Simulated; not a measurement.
TiPbO$_{3}$:
```
TiPbO3
1.0
    3.84271     0.00000     0.00000
    0.00000     3.84271     0.00000
    0.00000     0.00000     4.48549
Ti Pb O
1 1 3
Direct
  0.50000   0.50000   0.59188
  0.00000   0.00000   0.14038
  0.00000   0.50000   0.48894
  0.50000   0.00000   0.48894
  0.50000   0.50000   0.98006
```

Cartesian axes are those of the cell as given.

Task: Give the high-frequency dielectric tensor and the Born effective charge tensors of the independent atoms from DFPT, r²SCAN (plane waves, PAW).

Result: 
ε∞:
```
6.04  0.00  0.00
0.00  6.04  0.00
0.00  0.00  5.72
```
Z* of atom 1 (Ti), rows: field, columns: displacement, in e:
```
5.55  0.00  0.00
0.00  5.55  0.00
0.00  0.00  4.84
```
Z* of atom 2 (Pb), rows: field, columns: displacement, in e:
```
3.63  0.00  0.00
0.00  3.63  0.00
0.00  0.00  3.33
```
Z* of atom 3 (O), rows: field, columns: displacement, in e:
```
-4.63   0.00   0.00
 0.00  -2.61   0.00
 0.00   0.00  -2.07
```
Z* of atom 5 (O), rows: field, columns: displacement, in e:
```
-1.94   0.00   0.00
 0.00  -1.94   0.00
 0.00   0.00  -4.03
```

Static charges for comparison (Bader): Ti1 +2.28, Pb2 +1.43, O3 -1.27, O5 -1.17 e. Born charges measure polarisation by displacement and can exceed these by far.

Space group P4mm. Its axis ratio c/a = 1.17 departs by over 6 % from that of the usual cell of this phase: another minimum, or an error of the functional. The r²SCAN relaxation kept the symmetry of its start; phonons on a q-mesh show no instability. The run is not spin-polarised. Spin–orbit coupling is left out wherever it is not named.

Potentials: the earlier of the program's two PAW sets.
